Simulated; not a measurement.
**Ta2CF2 as a free-standing sheet: computed properties**

Ta$_{2}$CF$_{2}$:
```
CELL_PARAMETERS angstrom
      2.99543     0.00000     0.00000
     -1.49772     2.59412     0.00000
      0.00000     0.00000    37.00000
ATOMIC_POSITIONS crystal
  F  0.00000 0.00000 0.42449
  Ta 0.66667 0.33333 0.46350
  C  0.00000 0.00000 0.50000
  Ta 0.33333 0.66667 0.53650
  F  0.00000 0.00000 0.57551
```
The layer is periodic in x and y and isolated along z.

Method: the unnamed program at the PBE level (PAW). Lattice and atoms are relaxed at this level; other levels are named.

Structure:

- In-plane lattice: a = 2.995 Å
- Distance between the outermost nuclei: 5.59 Å

Electronic structure:

- Electronic character: metallic
- Work function: 3.83 eV
- Gap with spin–orbit coupling: none

Phonons:

Highest zone-centre frequency: 85.5 meV
Dynamical stability at Γ: no clearly imaginary mode

Space group P-3m1 (M2XT2 MXene (hcp sites)-type). The layer was typed in or built on a layer type; whether it exists free-standing was not checked. Symmetry was held in the PBE relaxation. No spin polarisation was allowed. As this level gives no gap, phonon frequencies hold no LO–TO term and depend on the k-mesh and smearing (Fermi–Dirac, 0.1 eV here). Spin–orbit coupling is left out wherever it is not named.

Potentials: the later of the program's two PAW sets.
